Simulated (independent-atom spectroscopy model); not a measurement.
# YbZn: X-ray fluorescence

Material: YbZn, density 8.284 g/cm³ (from a cell in the Crystallography Open Database). Calculated with the Sherman equation for a thick sample under monochromatic light: primary fluorescence only, ideal detector. Only a fixed set of main lines is modelled (Kα, Kβ; from Sc Lℓ, Lη, Lα, Lβ1-4,6,15, Lγ1-3; from Gd Mα and Mβ, which are rough), and Siegbahn partners within 80 eV are merged at their weighted mean. Lines under 1 keV or 0.3 % are left out.

Conditions: 12 keV photons, incidence 30°, take-off 60° from the surface.

```csv
energy (keV),assignment,relative intensity,depth (μm)
1.012,"Zn Lα1,2",0.37,0.36
1.522,"Yb Mα1,2",2.3,0.41
1.570,Yb Mβ,0.39,0.25
6.545,Yb Lℓ,3.0,1.9
7.411,"Yb Lα1,2",75.1,2.2
7.580,Yb Lη,1.2,2.2
8.313,Yb Lβ4,6.5,2.4
8.402,Yb Lβ1,47.6,2.4
8.456,Yb Lβ6,0.86,2.4
8.537,Yb Lβ3,8.7,2.4
8.631,"Zn Kα1,2",100.0,2.4
8.757,"Yb Lβ2,15",14.3,2.4
9.572,"Zn Kβ1,3",11.5,2.0
9.780,Yb Lγ1,6.6,1.9
10.121,"Yb Lγ2,3",2.7,1.7
```

The depth is the 1/e sampling depth of each line in this geometry.
